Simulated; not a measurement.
A geometry of AlFe away from equilibrium: step 7 of the relaxation of a relaxed AlFe cell squeezed uniformly to 70 % of its volume. The numbers are results of PBEsol (plane waves to 420 eV, PAW, scalar-relativistic), not measurements. Γ-centred k-mesh 13×13×13 on the run's cell (coarser than for final values), Fermi–Dirac smearing 0.05 eV.

```xyz
2
Lattice="2.8160 0.0000 0.0000 0.0000 2.8160 0.0000 0.0000 0.0000 2.8160" Properties=species:S:1:pos:R:3:forces:R:3 pbc="T T T" free_energy=-4974.090 pressure_GPa=6.4
Al     0.0000     0.0000     0.0000    0.0000    0.0000    0.0000
Fe     1.4080     1.4080     1.4080    0.0000    0.0000    0.0000
```

Positions in Å, forces in eV/Å, free energy of the cell in eV (comparable only within this code, potentials and settings). Largest force: all forces are below 0.005 eV/Å; the geometry lies 0.01 eV/atom above the end of its relaxation.

Spin-polarised start, with parallel moments on Fe.

Spin state reached: ferromagnetic (net 0.34 μB/atom), from parallel starting moments; other spin orders were not run from this start.

The run could not lose the symmetry of its start.

All atoms sit on sites fixed by symmetry, so only the cell could relax.
